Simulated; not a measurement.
## Settings compared: ReRh3

Run with:

```bash
dft run input.yaml --threads 1 --pin off --max-ram 2560MiB --backend cpu --events-out ev --progress --plain --runs-dir out
```

Input:

```yaml
crystal:
  lattice:
    - [3.76782255, 0.0, 0.0]
    - [0.0, 3.76782255, 0.0]
    - [0.0, 0.0, 3.76782255]
  atoms:
    - { symbol: Rh, position: [0.0, 0.5, 0.5] }
    - { symbol: Rh, position: [0.5, 0.0, 0.5] }
    - { symbol: Rh, position: [0.5, 0.5, 0.0] }
    - { symbol: Re, position: [0.0, 0.0, 0.0] }
  symmetry: { tolerance: 0.0003 }
kpoints:
  mp_grid: { grid: [5, 5, 5], shift: [0, 0, 0] }
magnetization:
  spin_polarized: false
scf:
  occupations: { method: fermi_dirac, width: 0.065 }
hamiltonian:
  pseudopotentials: { kind: paw }
  xc: r2scan
basis:
  ecutwfc: 500
output:
  forces: true
  stress: true
  eigenvalues: true
  write_density: true
  write_potential: true
  elf: true
  volumetric_format: npy
relax:
  max_steps: 40
  cell: {}
```

Origin of the cell: a known structure type with other elements, at an estimated volume, so it need not be a known compound.

Output of this run (shortened):

```
Pseudopotentials: kind: paw
Pseudopotential: Rh, paw, valence charge 17, recommended cutoff 500 eV (meta_gga), Rh.paw
Pseudopotential: Re, paw, valence charge 15, recommended cutoff 500 eV (meta_gga), Re.paw
Functional definition: r2SCAN
  exchange = r2scan_x(k0 = k0, k1 = k1, a1 = a1)
  correlation = r2scan_c
Crystal: 4 atoms, lattice volume = 53.490 Å³
Basis set: ecut = 500 eV, 1357 PW (Γ), exchange–correlation on 120×120×120 points (64 copies of the dense FFT grid, shifted against one another)
Bands: 40, of which v1, the nominal top of the filled ones, is band 33 counted from 1 (32 counted from 0)
Symmetry: 48 space group operations
Space group: Pm-3m (ITA 221), of the structure as read, at distance tolerance 1.1e-3 Å
[… 7 lines left out …]
Initial density: superposition of atomic densities (neutral atoms: chi_scale 0, normalization atom), corrected by the library's trained network
Functional: x = r2scan, c = r2scan; τ floored in thin density (d = 2e-4 eV/Å³)
SCF iter   1: F=—  HF=-30126.631742 eV  Δρ=1.01e-2  dr2=3.33e-2  dr2_τ=9.86e-2
SCF iter   2: F=—  HF=-30126.676221 eV  Δρ=6.33e-3  dr2=9.11e-3  dr2_τ=3.36e-3  defer=1
SCF iter   3: F=—  HF=-30126.677401 eV  Δρ=3.58e-3  dr2=1.11e-2  dr2_τ=1.10e-3  defer=1
SCF iter   4: F=—  HF=-30126.676826 eV  Δρ=5.64e-4  dr2=6.90e-5  dr2_τ=2.95e-5  defer=1
SCF iter   5: F=—  HF=-30126.676847 eV  Δρ=2.17e-4  dr2=3.82e-5  dr2_τ=3.05e-6  defer=1
SCF iter   6: F=—  HF=-30126.676849 eV  Δρ=7.32e-5  dr2=6.01e-6  dr2_τ=1.21e-7  defer=1
SCF iter   7: F=—  HF=-30126.676850 eV  Δρ=1.77e-5  dr2=1.40e-7  dr2_τ=1.10e-8  defer=1
SCF iter   8: F=-30126.676850 eV  HF=-30126.676850 eV  Δρ=4.32e-6  dr2=1.16e-8  dr2_τ=5.91e-10
relax step   1: F+E_penalty+E_count = -30126.676850 eV  Δ(F+E_penalty+E_count) = +0.000e0 eV  max|allowed force component| = 0.0 eV/Å  Δτ_max = 0.0000 Å  P = +12.787 GPa  Ω = 53.490 Å³  (8 SC […]
relax step   2: F+E_penalty+E_count = -30126.665940 eV  Δ(F+E_penalty+E_count) = +1.091e-2 eV  max|allowed force component| = 0.0 eV/Å  Δτ_max = 0.0000 Å  P = -11.667 GPa  Ω = 57.773 Å³  ener […]
relax step   3: F+E_penalty+E_count = -30126.752920 eV  Δ(F+E_penalty+E_count) = -7.607e-2 eV  max|allowed force component| = 0.0 eV/Å  Δτ_max = 0.0000 Å  P = -0.660 GPa  Ω = 55.600 Å³  energ […]
relax step   4: F+E_penalty+E_count = -30126.753181 eV  Δ(F+E_penalty+E_count) = -2.605e-4 eV  max|allowed force component| = 0.0 eV/Å  Δτ_max = 0.0000 Å  P = -0.046 GPa  Ω = 55.493 Å³  energ […]
relax step   5: F+E_penalty+E_count = -30126.753714 eV  Δ(F+E_penalty+E_count) = -5.331e-4 eV  max|allowed force component| = 0.0 eV/Å  Δτ_max = 0.0000 Å  P = -0.034 GPa  Ω = 55.493 Å³  stress off target by 3.37e-2 GPa […]
SCF 5 converged in 7 iterations: F = -30126.753714 eV  dr2 = 1.17e-11
basis re-selected at this cell: Δ(F+E_penalty+E_count) = -5.331e-4 eV, ΔP = +0.012 GPa vs the last step (what re-selecting the basis moved, of the pressure what is left beyond the Pulay corre […]
SCF converged after 7 iterations
Free energy (F): -30126.753714 eV
Harris-Foulkes:  -30126.753714 eV  (|F-HF|=1.82e-11)
Internal energy: -30126.678446 eV  (E = F + TS)
E sigma→0 (E₀):  -30126.716080 eV
Entropy (-TS):   -0.075268 eV (-18.817 meV/atom)
Fermi energy:    23.197672 eV
--- Per-component energies (eV) ---
  E_band       = -378.927414
  E_kinetic    = 2260.229499
  E_local      = -5460.185674  (includes V_loc(G=0)·N_el)
  E_nonlocal   = 1113.677302
  E_hartree    = 1937.074032
  E_xc         = -1037.519614
  E_vxc        = -1283.938317  (∫ρ·V_xc dr)
  E_paw        = -19500.973616  (= ΣΔE_a)
  E_vpaw       = -964.693014  (= ΣTr[D̂ρ^β])
  E_aug_tail   = 0.002143  (compensation charges beyond the density's cutoff)
  E_vtau       = 81.832696  (kinetic-family band-sum trace: ∫τ·v_τ [+ j·A + Jᵃ·Aᵃ] dr)
  E_ewald      = -9437.401769
  E_core_change = -1.580749  (= ΣΔE_core)
  E_smearing   = -0.075268  (= −TS)
  Σ components = -30126.753714   (vs F -30126.753714, Δ=0.00e0)
--- Forces (eV/Å), atoms counted from 1 ---
  atom   1  Rh     0.000000     0.000000     0.000000
  atom   2  Rh     0.000000    -0.000000     0.000000
  atom   3  Rh    -0.000000     0.000000     0.000000
  atom   4  Re     0.000000    -0.000000    -0.000000
  max |Σ_I F_I| component: 0.0 eV/Å
--- Stress (GPa, compression-positive) ---
       -0.033719       0.000000       0.000000
        0.000000      -0.033719      -0.000000
        0.000000      -0.000000      -0.033719
  P = ⅓ Tr σ = -0.0337 GPa (-0.337 kbar)
--- Relaxed structure (4 steps of the walk, 3 accepted, 1 SCFs on fresh bases) ---
  F+E_penalty+E_count = -30126.753714 eV   max|allowed force component| = 0.0 eV/Å   (the final SCF, on the basis selected at the relaxed cell)
  cell:  # Å, volume = 55.4925 Å³
    - [3.814271, 0.0, 0.0]
    - [0.0, 3.814271, 0.0]
    - [0.0, 0.0, 3.814271]
  atoms:
    - { symbol: Rh, position: [0.0, 0.5, 0.5] }
    - { symbol: Rh, position: [0.5, 0.0, 0.5] }
    - { symbol: Rh, position: [0.5, 0.5, 0.0] }
    - { symbol: Re, position: [0.0, 0.0, 0.0] }
```

The same input was run again with these changes:

1. `scf.occupations.width` 0.065 → default; `scf.occupations.method` fermi_dirac → tetrahedron_uncorrected; `basis.xc_grid` default → 2
2. `scf.n_extra_bands` default → 4; `scf.initial_density.chi_scale` default → 0.0
3. `scf.algorithm` default → density_mixing; `scf.lower_state_search` default → "off"; `accuracy` default → high
4. `hamiltonian.hubbard` default → { sites: [{ species: Rh, l: f, u_eff: 30.0 }] }; `scf.max_iter` default → 60

| run | end | SCF iterations | volume (Å³/atom) | max force component (eV/Å) | moment (μB) | ΔE(σ→0) (meV/atom) |
| --- | --- | --- | --- | --- | --- | --- |
| base | converged | 41 | 13.87 | 0.000 | – | 0 |
| 1 | converged | 40 | 13.91 | 0.000 | – | 47.16 |
| 2 | converged | 42 | 13.87 | 0.000 | – | 0.00 |
| 3 | converged | 41 | 13.87 | 0.000 | – | 0.00 |
| 4 | input refused | 0 | – | – | – | – |

Energies are compared only where functional, datasets, charge and starting cell are the same.

Caveats of the base run: no moments, though an odd count or open d shells may carry them; no spin-orbit coupling, though heavy elements are present; the k mesh is coarse if the cell is a metal; the relaxation held the start's symmetry, so the end may be a saddle point.

Run 1: forces and stress under tetrahedra may miss the slope of the energy.

The base run took 19 s on 1 thread of Arm Neoverse V2, on a shared host, peak memory 0.44 GiB, from the program's own first density.
